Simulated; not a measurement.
A starting guess for SiMo2:

```
CELL_PARAMETERS angstrom
      4.09759     0.00000     0.00000
      0.00000     4.09759     0.00000
      0.00000     0.00000     6.25229
ATOMIC_POSITIONS crystal
  Mo 0.00000 0.00000 0.00000
  Mo 0.50000 0.50000 0.00000
  Mo 0.50000 0.00000 0.27000
  Mo 0.00000 0.50000 0.73000
  Si 0.50000 0.00000 0.70000
  Si 0.00000 0.50000 0.30000
```

Q: What pressure and largest force component does PBE in a plane-wave PAW code find here?

A: -7.2 GPa and 1.15 eV/Å.

Q: Cell and atoms are relaxed under the start's symmetry. What changes?

A: The volume shrinks by 13.5 % and the energy changes by -357 meV/atom; space group P4/nmm. Structure at the end of this first relaxation, on a coarse k-mesh:
```
CELL_PARAMETERS angstrom
      3.64330     0.00000     0.00000
      0.00000     3.64330     0.00000
      0.00000     0.00000     6.83906
ATOMIC_POSITIONS crystal
  Mo 0.00000 0.00000 0.00000
  Mo 0.50000 0.50000 0.00000
  Mo 0.50000 0.00000 0.34074
  Mo 0.00000 0.50000 0.65926
  Si 0.50000 0.00000 0.71225
  Si 0.00000 0.50000 0.28775
```

A made-up cell: these elements were put on the sites of a structure type; neither database checked (COD, Materials Project) lists it. Its standing as an ambient phase is unchecked. The PBE relaxation kept the symmetry of its start; whether a distortion lowers the energy is not shown. The run is not spin-polarised.

Potentials: the later of the program's two PAW sets.
